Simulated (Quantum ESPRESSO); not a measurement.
## Band energies of WTe$_{2}$ monolayer

```
WTe2
1.0
    3.49622     0.00000     0.00000
   -1.74811     3.02782     0.00000
    0.00000     0.00000    16.60000
Te W
2 1
Direct
  0.00000   0.00000   0.10900
  0.00000   0.00000   0.89100
  0.66667   0.33333   0.00000
```

norm-conserving PBE (stringent potentials; Quantum ESPRESSO, 107 Ry, scalar-relativistic); path ΓMKΓ; energies in eV from the valence-band maximum.

```csv
k (1/Å),point,band 27,band 28,band 29,band 30,band 31,band 32,band 33,band 34
0.00,Γ,-1.80,-1.80,-0.86,-0.86,-0.62,3.25,3.25,3.54
0.12,,-1.93,-1.76,-0.93,-0.85,-0.62,3.06,3.22,3.30
0.23,,-2.27,-1.65,-1.11,-0.89,-0.63,2.62,2.69,3.18
0.46,,-3.00,-1.66,-1.32,-1.24,-0.86,1.70,2.45,2.50
0.58,,-3.48,-1.93,-1.57,-1.07,-0.99,1.59,2.22,2.64
0.81,,-3.85,-2.33,-1.83,-1.22,-0.58,1.82,1.92,3.23
0.92,,-3.73,-2.44,-1.88,-1.10,-0.47,1.88,2.02,3.36
1.04,M,-3.69,-2.48,-1.90,-1.03,-0.43,1.88,2.16,3.02
1.28,,-3.61,-2.83,-2.09,-1.86,-0.35,1.80,2.33,2.95
1.40,,-3.61,-3.09,-2.86,-1.88,-0.25,1.60,2.43,2.56
1.64,K,-4.20,-3.31,-3.23,-1.95,0.00,1.20,2.05,2.99
1.73,,-4.04,-3.29,-3.24,-1.93,-0.07,1.30,2.09,2.85
1.91,,-3.57,-3.20,-3.10,-1.70,-0.37,1.65,2.19,2.27
2.01,,-3.71,-3.13,-2.72,-1.52,-0.45,1.52,2.09,2.34
2.10,,-3.88,-3.03,-2.30,-1.33,-0.50,1.34,2.08,2.34
2.28,,-3.11,-2.56,-1.60,-1.01,-0.67,1.46,2.11,2.23
2.37,,-2.85,-2.14,-1.45,-0.91,-0.73,1.70,2.23,2.29
2.56,,-2.43,-1.59,-1.32,-0.84,-0.65,2.41,2.54,2.97
2.65,,-2.11,-1.70,-1.05,-0.84,-0.63,2.84,2.88,3.27
2.83,Γ,-1.80,-1.80,-0.86,-0.86,-0.62,3.25,3.25,3.54
```

The PBE gap is direct, 1.20 eV at K. The valence-band maximum lies 4.59 eV below the vacuum level.

Without spin-orbit coupling, band edges of such heavy elements can be off by tenths of an eV.

Geometry relaxed with PBEsol.

This is a model layer cut from the bulk structure; whether it is stable on its own was not checked.
